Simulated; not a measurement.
### Question
SrZn2Sb2 in space group P-3m1 (No. 164; Sr on 1a, Zn on 2d, Sb on 2d) is relaxed with PBE (plane waves, PAW). What lattice parameters of the conventional cell result?

### Answer
a = 4.555 Å, c = 7.756 Å.

### Question
Give the free coordinates with the occupied sites.

### Answer
In one choice of origin and axes:

| atom | site | symmetry | x | y | z |
|---|---|---|---|---|---|
| Sr | 1a | -3m. | 0.0000 | 0.0000 | 0.0000 |
| Zn | 2d | 3m. | 0.6667 | 0.3333 | 0.3655 |
| Sb | 2d | 3m. | 0.3333 | 0.6667 | 0.2704 |

### Question
Is it a metal or does it have a gap at this level?

### Answer
No gap at this level.

The first step of the workflow began from a Materials Project structure, measured or hypothetical; the Crystallography Open Database files this formula in space group No. 164, but the cells were not matched. Its standing as an ambient phase is unchecked. Symmetry was held in the PBE relaxation; of distortions, only those at the zone centre were tested. A small band overlap can be real or an error of a semilocal functional. Spin–orbit coupling is left out wherever it is not named.

Potentials: the later of the program's two PAW sets.
